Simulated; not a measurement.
hypothetical BeTe (rock salt)

```xyz
2
Lattice="0.0000 2.6509 2.6509 2.6509 0.0000 2.6509 2.6509 2.6509 0.0000" Properties=species:S:1:pos:R:3 pbc="T T T"
Te     0.0000     0.0000     0.0000
Be     2.6509     2.6509     2.6509
```

The slice is a {100} plane (indices of the conventional cell) through the point (0.000, 0.000, 0.000) (fractional), spanned by u = [100] and v = [0 1 -1] in vectors of this cell: u (3.75 Å) and v (3.75 Å, at 90° to u). It covers one period; positions are fractions (u, v).

Level of theory: PBEsol (plane waves to 420 eV, PAW, scalar-relativistic). k mesh 15×15×15. These are valence fields of a PAW run, semicore shells included where kept as valence: close to a nucleus they are smooth pseudo fields. BeTe was placed on the rocksalt prototype; in this space group it isn't among the measured cells at hand, so it is a hypothetical phase, unless it forms under other conditions; the measured ambient cells at hand have space group No. 216. BeTe was relaxed with its symmetry unable to fall. Spin-orbit coupling is left out, though Te is heavy.

Three fields on this plane, each scaled to ten steps between its own extremes (0 low, 9 high; the total valence density on a logarithmic scale, the potential cut 8 eV below its top; x marks points blanked near nuclei; v = 0 in the bottom row):

Map A
```
|xxxxxx058999850xxxxx|
|xxxxx00589998500xxxx|
|xxxxx02678887620xxxx|
|xxxx0045666665400xxx|
|xx0003443xxx3443000x|
|0002443xxxxxxx344200|
|445654xxxxxxxxx45654|
|888763xxxxxxxxx36788|
|99986xxxxxxxxxxx6899|
|99986xxxxxxxxxxx6899|
|99986xxxxxxxxxxx6899|
|888763xxxxxxxxx36788|
|445654xxxxxxxxx45654|
|0002443xxxxxxx344200|
|xx0003443xxx3443000x|
|xxxx0045666665400xxx|
|xxxxx02678887620xxxx|
|xxxxx00589998500xxxx|
|xxxxxx058999850xxxxx|
|xxxxxx048999840xxxxx|
```

Map B
```
|xxxxxx752000257xxxxx|
|xxxxx97421012479xxxx|
|xxxxx96421012469xxxx|
|xxxx9764211124679xxx|
|xx9976543xxx3456799x|
|7776654xxxxxxx456677|
|554444xxxxxxxxx44445|
|222223xxxxxxxxx32222|
|00111xxxxxxxxxxx1110|
|00001xxxxxxxxxxx1000|
|00111xxxxxxxxxxx1110|
|222223xxxxxxxxx32222|
|554444xxxxxxxxx44445|
|7776654xxxxxxx456677|
|xx9976543xxx3456799x|
|xxxx9764211124679xxx|
|xxxxx96421012469xxxx|
|xxxxx97421012479xxxx|
|xxxxxx752000257xxxxx|
|xxxxxx752000257xxxxx|
```

Map C
```
|xxxxxx674101476xxxxx|
|xxxxx67741014776xxxx|
|xxxxx78852125887xxxx|
|xxxx7998633368997xxx|
|xx6799986xxx6899976x|
|6678999xxxxxxx999876|
|677888xxxxxxxxx88877|
|444566xxxxxxxxx66544|
|01123xxxxxxxxxxx3211|
|00013xxxxxxxxxxx3100|
|01123xxxxxxxxxxx3211|
|444566xxxxxxxxx66544|
|677888xxxxxxxxx88877|
|6678999xxxxxxx999876|
|xx6799986xxx6899976x|
|xxxx7998633368997xxx|
|xxxxx78852125887xxxx|
|xxxxx67741014776xxxx|
|xxxxxx674101476xxxxx|
|xxxxxx664000466xxxxx|
```

Q: Assign the maps to these fields: electron localisation function (ELF); valence electron density; electrostatic potential energy of an electron, from the cell's mean.

A: A is the electrostatic potential energy of an electron, from the cell's mean; B is the valence electron density; C is the electron localisation function (ELF).
